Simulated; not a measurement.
**Is this TiGe4Pd2 stable against decomposition?**

All numbers below come from DFT PBE, scalar-relativistic, plane waves, PAW. All cells share a 420 eV cutoff and Γ-centred k meshes spaced about 0.3 Å⁻¹ or finer (0.25 for metals, 2π included). Spin is collinear in cells that carry moments; the others ran without spin or lost their moments.

Energies over the elements count from the elements' standard structures at the same level, with no fitted energy shifts.

Temperature and zero-point effects are left out. Another magnetic order may lie lower.

The competitors are the elements and 20 reference phases of this chemical system (from databases or known types, among them Ge8Pd21, GePd, GePd2, GePd3, GePd5, Ti2Pd, Ti2Pd3, Ti3Ge), relaxed at the same level; other known phases may be missing.

The candidate was reached from: a cell proposed by chemical analogy.

```cif
data_structure
_symmetry_space_group_name_H-M 'P4/mmm'
_symmetry_Int_Tables_number 123
_cell_length_a 4.4524
_cell_length_b 4.4524
_cell_length_c 6.0637
_cell_angle_alpha 90.000
_cell_angle_beta 90.000
_cell_angle_gamma 90.000
_cell_volume 120.21
loop_
_atom_site_label
_atom_site_type_symbol
_atom_site_symmetry_multiplicity
_atom_site_Wyckoff_symbol
_atom_site_fract_x
_atom_site_fract_y
_atom_site_fract_z
_atom_site_occupancy
Ti1 Ti 1 c 0.50000 0.50000 0.00000 1
Ge1 Ge 4 i 0.00000 0.50000 0.73993 1
Pd1 Pd 1 d 0.50000 0.50000 0.50000 1
Pd2 Pd 1 a 0.00000 0.00000 0.00000 1
```

The lowest competing mixture at this composition:

| phase | space group | source | share of atoms | ΔE_f (eV/atom) |
| --- | --- | --- | --- | --- |
| GePd | Pnma (No. 62) | Materials Project | 0.5714 | -0.456 |
| TiGe2 | Fddd (No. 70) | COD | 0.4286 | -0.424 |

Q: What are the hull's energy here, the candidate's formation energy and its margin?

A: The hull lies at -0.442 eV/atom, the weighted sum of the last column. The candidate has -0.308 eV/atom, which is 134 meV/atom above it. The candidate matches no cell in the subsets of the Crystallography Open Database and the Materials Project at hand. It is metastable at best. Phonons aren't part of this comparison. It carries parallel moments up to 0.4 μB.
